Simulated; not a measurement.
Zr$_{2}$Cu (MoSi2 or CaC2 type, I4/mmm) is relaxed with the unnamed program at the PBE level (PAW). What lattice parameters of the conventional cell result?

a = 3.231 Å, c = 11.203 Å.

Give the free coordinates with the occupied sites.

In one choice of origin and axes:

```
atom  site  symmetry       x       y       z
----  ----  --------  ------  ------  ------
Cu      2a     4/mmm  0.0000  0.0000  0.0000
Zr      4e       4mm  0.0000  0.0000  0.3458
```

The workflow started from an entry of the Crystallography Open Database (COD), which files this formula under 2 space groups. Whether it is the stable phase at ambient conditions was not checked. The cell was relaxed with PBE under the symmetry of its start; its stability against distortions is not shown here. The run is not spin-polarised. Axis ratios of metals converge slowly with the k-mesh, so a and c are less sure than the volume.

Potentials: the later of the program's two PAW sets.
